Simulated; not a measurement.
**Question.** NiGe in space group Pnma (No. 62; Ni on 4c, Ge on 4c) is relaxed with LDA in a plane-wave PAW code. What lattice parameters of the conventional cell result?

**Answer.** a = 5.230 Å, b = 3.432 Å, c = 5.675 Å.

**Question.** Give the free coordinates with the occupied sites.

**Answer.** In one choice of origin and axes:

```csv
atom,site,symmetry,x,y,z
Ni,4c,.m.,0.0072,0.2500,0.8097
Ge,4c,.m.,0.1899,0.2500,0.4101
```

**Question.** Is it a metal or does it have a gap at this level?

**Answer.** No gap at this level.

The cell was relaxed with LDA under the symmetry of its start. No spin polarisation was allowed. Spin–orbit coupling is left out wherever it is not named.

Potentials: the later of the program's two PAW sets.
